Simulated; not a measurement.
hypothetical WTe2 (rutile type, space group P4_2/mnm)

```
WTe2
1.0
    6.59630     0.00000     0.00000
    0.00000     6.59630     0.00000
    0.00000     0.00000     3.57721
W Te
2 4
Cartesian
  3.29815   3.29815   1.78861
  0.00000   0.00000   0.00000
  5.17799   5.17799   1.78861
  1.87983   4.71647   0.00000
  4.71647   1.87983   0.00000
  1.41832   1.41832   1.78861
```

The slice is a (010) plane (indices of the conventional cell) through the point (0.215, 0.215, 0.500) (fractional), spanned by u = [001] and v = [100] in vectors of this cell: u (3.58 Å) and v (6.60 Å, at 90° to u). It covers one period; positions are fractions (u, v).

Level of theory: PBEsol (plane waves to 420 eV, PAW, scalar-relativistic). k mesh 7×7×13. Inside the PAW spheres the values are not all-electron values, and peaks at nuclei hang on which shells count as valence. Spin-orbit coupling is left out, though Te and W are heavy. WTe2 is run without spin polarisation. WTe2 was placed on the rutile prototype; in this space group it isn't among the measured cells at hand, so it is a hypothetical phase, unless it forms under other conditions; the measured ambient cells at hand have space group No. 31. WTe2 was relaxed with its symmetry unable to fall.

### Question
Sketch the valence electron density on this plane as a map.

### Answer
```
|998543222234589|
|886443222234468|
|654432222223445|
|443332222223334|
|333222222222233|
|222222222222222|
|111112222221111|
|001122222222110|
|000122333322100|
|001123344332110|
|001234455443210|
|001234566543210|
|012345788754321|
|112345788754321|
|112345788754321|
|112234566543221|
|111233444433211|
|011223333332211|
|011112222221111|
|111111111111111|
|111110000001111|
|222110000001122|
|332211000011223|
|443321000012334|
|654432100123445|
|886432111123468|
|998543211234589|
|998643211234689|
```
Scale: ten equal steps from -1.27 (start of '0') to 1.24 (end of '9'), in the order '0123456789'. Values: log₁₀ of the valence density in e/Å³. The map has 15 points along u (one character each, u = 0 at the left) and 28 along v (v = 0 in the bottom row). The scale is logarithmic, as a density can span decades between atoms and voids.
